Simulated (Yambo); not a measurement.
Absorption of CsICl2 (space group R-3m, No. 166) with and without the electron-hole interaction (Yambo, PBEsol bands; 4×4×4 mesh, 16 valence and 8 conduction bands, static screening with 138 bands and a 4 Ry block, scissor 2.35 eV, Tamm-Dancoff; field along x). Axes are Cartesian, with cell vectors (Å) (3.11, 1.79, 4.10), (-3.11, 1.79, 4.10), (0.00, -3.59, 4.10).

```tsv
E (eV)	Im ε, BSE	Im ε, independent quasiparticles
1.35	0.01	0.01
1.45	0.01	0.01
1.55	0.01	0.01
1.65	0.01	0.01
1.75	0.01	0.01
1.85	0.01	0.01
1.95	0.01	0.01
2.05	0.01	0.01
2.15	0.02	0.01
2.25	0.02	0.01
2.35	0.02	0.01
2.45	0.02	0.01
2.55	0.02	0.01
2.65	0.02	0.01
2.75	0.02	0.01
2.85	0.02	0.01
2.95	0.02	0.01
3.05	0.03	0.01
3.15	0.03	0.01
3.25	0.03	0.02
3.35	0.04	0.02
3.45	0.04	0.02
3.55	0.05	0.02
3.65	0.07	0.02
3.75	0.09	0.02
3.85	0.12	0.02
3.95	0.19	0.02
4.05	0.32	0.03
4.15	0.38	0.03
4.25	0.35	0.03
4.35	0.33	0.04
4.45	0.29	0.05
4.55	0.21	0.06
4.65	0.16	0.09
4.75	0.14	0.14
4.85	0.12	0.20
4.95	0.11	0.24
5.05	0.10	0.25
5.15	0.11	0.21
5.25	0.12	0.17
5.35	0.14	0.18
5.45	0.18	0.18
5.55	0.21	0.18
5.65	0.25	0.17
5.75	0.30	0.16
5.85	0.32	0.17
5.95	0.31	0.21
6.05	0.33	0.24
6.15	0.35	0.28
6.25	0.36	0.29
6.35	0.36	0.25
6.45	0.37	0.23
6.55	0.42	0.23
6.65	0.55	0.22
6.75	0.81	0.19
6.85	1.25	0.17
6.95	1.69	0.17
7.05	1.72	0.17
7.15	1.37	0.19
7.25	1.18	0.22
7.35	1.36	0.27
7.45	1.89	0.37
7.55	2.47	0.54
7.65	2.22	0.59
7.75	2.12	0.52
7.85	2.11	0.55
7.95	2.01	0.65
8.05	1.95	0.81
8.15	2.10	1.20
8.25	2.11	1.74
```

The scissor comes from a G0W0 run whose convergence isn't established. Broadening 0.15 eV. The band window holds all transitions up to 9.3 eV. Fine structure above the onset can come from the mesh.

Spin-orbit coupling is included.

Geometry relaxed with PBEsol; primitive cell a = b = c = 5.449 Å, α = β = γ = 69.50°.
